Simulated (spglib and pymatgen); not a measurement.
```
CELL_PARAMETERS angstrom
      3.94353     0.00000     0.00000
      0.00000     7.78109     0.00000
     -0.01334     0.00000     7.53935
ATOMIC_POSITIONS crystal
  W  0.94603 0.28424 0.25478
  W  0.05397 0.71576 0.74522
  W  0.05397 0.78424 0.24522
  W  0.94603 0.21576 0.75478
  O  0.99892 0.98661 0.75073
  O  0.00108 0.01339 0.24927
  O  0.00108 0.48661 0.74927
  O  0.99892 0.51339 0.25073
  O  0.00123 0.74960 0.49843
  O  0.99877 0.25040 0.50157
  O  0.99877 0.24960 0.00157
  O  0.00123 0.75040 0.99843
  O  0.50627 0.73014 0.74928
  O  0.49373 0.26986 0.25072
  O  0.49373 0.23014 0.75072
  O  0.50627 0.76986 0.24928
```

Question: Give the reciprocal lattice vectors (with 2π) and the volume of the Brillouin zone.

Answer: rows in 1/Å:
```
1.5933  0.0000  0.0028
0.0000  0.8075  0.0000
0.0000  0.0000  0.8334
```

Zone volume 1.072 Å⁻³.

Question: How many irreducible k-points remain of a Γ-centred 6×4×4 mesh, with time reversal?

Answer: 42 of 96.

The structure is the DFT-relaxed one (GGA, GGA+U or r2SCAN) of Materials Project entry mp-636148. (spglib and pymatgen; tolerance 0.01 Å.)
